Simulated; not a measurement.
Data:

Te2W:
Space group P6₃/mmc (No. 194); a = b = 3.544 Å, c = 14.291 Å, α = β = 90.00°, γ = 120.00°

| atom | site | symmetry | x | y | z |
|---|---|---|---|---|---|
| Te | 4f | 3m. | 0.3333 | 0.6667 | 0.1242 |
| W | 2d | -6m2 | 0.6667 | 0.3333 | 0.2500 |

This is the r²SCAN+D4-relaxed structure.

**Question.** All from r²SCAN+D4 (plane waves, PAW), unless another level is named. Give the hole effective mass.

**Answer.** 0.37, 0.37, 0.98 mₑ (principal values).

**Question.** Give the formation energy from the elements (no fitted shifts).

**Answer.** -90 meV/atom.

**Question.** What about the HSE06 gap on the r²SCAN+D4 cell?

**Answer.** 1.27 eV.

**Question.** What about the smallest direct gap on the standard path?

**Answer.** 1.07 eV.

**Question.** Next, the electron effective mass with spin–orbit coupling?

**Answer.** 0.34, 0.51, 0.59 mₑ (principal values).

Space group P6_3/mmc. The workflow started from a Materials Project entry (that database holds measured and hypothetical structures alike); the Crystallography Open Database copy checked does not list it. COD files the formula under space group No. 31. Its standing as an ambient phase is unchecked. The r²SCAN+D4 relaxation kept the symmetry of its start; its stability against distortions is not shown here. The run is not spin-polarised. The references are the lowest solids computed at this level, not always the standard phases. Scalar-relativistic: spin–orbit coupling is off unless named, which matters more the heavier the elements.

Potentials: the later of the program's two PAW sets.
